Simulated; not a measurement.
Given:

ZnS:
```cif
data_S2Zn2
_chemical_formula_sum 'Zn2 S2'
_space_group_name_H-M_alt 'P63mc'
_space_group_IT_number 186
_space_group_name_Hall 'P 6c -2c'
_cell_length_a 3.78233
_cell_length_b 3.78233
_cell_length_c 6.20729
_cell_angle_alpha 90.000
_cell_angle_beta 90.000
_cell_angle_gamma 120.000
loop_
_atom_site_label
_atom_site_type_symbol
_atom_site_symmetry_multiplicity
_atom_site_Wyckoff_symbol
_atom_site_fract_x
_atom_site_fract_y
_atom_site_fract_z
_atom_site_occupancy
Zn1 Zn 2 b 0.33333 0.66667 0.49968 1
S1 S 2 b 0.33333 0.66667 0.12552 1
```

This is the PBEsol-relaxed structure.

Problem. All from PBEsol in a plane-wave PAW code, unless another level is named. Give the electronic dielectric constant ε∞ (DFPT).

Solution. 5.98 (xx = yy), 6.17 (zz).

Problem. And the Born charges (a third of the trace)?

Solution. Zn +1.93, S -1.93 e.

Space group P6_3mc (wurtzite). Symmetry was held in the PBEsol relaxation.

Potentials: the later of the program's two PAW sets.
